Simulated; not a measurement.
Here is the system:

YCo2Si2:
```yaml
crystal:
  lattice:
    - [-1.92479, 1.92479, 4.86879]
    - [1.92479, -1.92479, 4.86879]
    - [1.92479, 1.92479, -4.86879]
  atoms:
    - { symbol: Y, position: [0.00000, 0.00000, 0.00000] }
    - { symbol: Co, position: [0.75000, 0.25000, 0.50000] }
    - { symbol: Co, position: [0.25000, 0.75000, 0.50000] }
    - { symbol: Si, position: [0.62951, 0.62951, 0.00000] }
    - { symbol: Si, position: [0.37049, 0.37049, 0.00000] }
```

This is the r²SCAN-relaxed structure.

All from r²SCAN (plane waves, PAW), unless another level is named. Estimate the electronic character.

metallic (no gap).

What about the density of states at the Fermi level?

0.42 states/eV per atom (mean over ±0.08 eV).

Next, the formation energy from the elements (no fitted shifts)?

-0.77 eV/atom.

Space group I4/mmm. The workflow started from a Materials Project entry (that database holds measured and hypothetical structures alike); the Crystallography Open Database copy checked does not list it. Whether it is the stable phase at ambient conditions was not checked. The cell was relaxed with r²SCAN under the symmetry of its start; its stability against distortions is not shown here. The run is not spin-polarised. The references are the lowest solids computed at this level, not always the standard phases. Spin–orbit coupling is left out wherever it is not named.

Potentials: the earlier of the program's two PAW sets.
